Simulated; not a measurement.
Values for one crystal, relaxed and computed with r²SCAN in a plane-wave PAW code; other levels are named.

Volume per atom: 11.96 Å³
Electronic character: metallic (no gap)
Formation energy from the elements (no fitted shifts): -0.32 eV/atom
Density of states at the Fermi level: 0.69 states/eV per atom (mean over ±0.08 eV)
Bulk modulus (Birch–Murnaghan fit): 313 GPa
Pressure derivative B′: 4.5

Q: Pick the material that matches.
A. Hf5Ge3, P6_3/mcm (Hf on 4d, Hf on 6g, Ge on 6g)
B. GaSb, rock salt
C. HfB, rock salt
D. Mo2N, anti-anatase

A: D, Mo2N, anti-anatase

Space group I4_1/amd (anti-anatase). The first step of the workflow began from a Materials Project structure, measured or hypothetical; the Crystallography Open Database files this formula in space group No. 141, but the cells were not matched. Its standing as an ambient phase is unchecked. The r²SCAN relaxation kept the symmetry of its start; whether a distortion lowers the energy is not shown. The run is not spin-polarised. The references are the lowest solids computed at this level, not always the standard phases (solids in place of the gases). Spin–orbit coupling is left out wherever it is not named.

Potentials: the later of the program's two PAW sets.
